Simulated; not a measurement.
## How far is this ZnO2 from the hull?

Method: DFT PBE, scalar-relativistic, plane waves, PAW. All cells share a 420 eV cutoff and Γ-centred k meshes spaced at most about 0.3 Å⁻¹ (2π included). No spin polarisation.

Energies over the elements count from the elements' standard structures at the same level (O₂ as a molecule), with no fitted energy shifts.

These are static total energies at zero pressure. Weakly bound directions are ill-defined at this level, which has no dispersion term (ZnO2 I4/mmm).

The competitors are the elements and 3 reference phases of this chemical system (from databases or known types: Zn5O12, ZnO, ZnO2), relaxed at the same level; other known phases may be missing.

The candidate was reached from: random cell.

```yaml
crystal:
  lattice:
    - [-1.45639, 1.45639, 4.59974]
    - [1.45639, -1.45639, 4.59974]
    - [1.45639, 1.45639, -4.59974]
  atoms:
    - { symbol: Zn, position: [0.00000, 0.00000, 0.00000] }
    - { symbol: O, position: [0.41286, 0.41286, 0.00000] }
    - { symbol: O, position: [0.58714, 0.58714, 0.00000] }
```

Problem. Into what would it decompose?

Solution. Its formation energy is -0.213 eV/atom. The lowest competing mixture at this composition is this:

```json
{"phase": "O₂ gas", "space group": "-", "source": "element", "share of atoms": "0.3333", "ΔE_f (eV/atom)": "0.000"}
{"phase": "ZnO", "space group": "P6_3mc (No. 186)", "source": "Materials Project", "share of atoms": "0.6667", "ΔE_f (eV/atom)": "-1.424"}
```

The mixture lies at -0.949 eV/atom, and the candidate lies 0.74 eV/atom above it. The candidate matches no cell in the subsets of the Crystallography Open Database and the Materials Project at hand. Such a cell could exist only far from equilibrium. It holds O–O pairs (shortest 1.60 Å, as in peroxide).
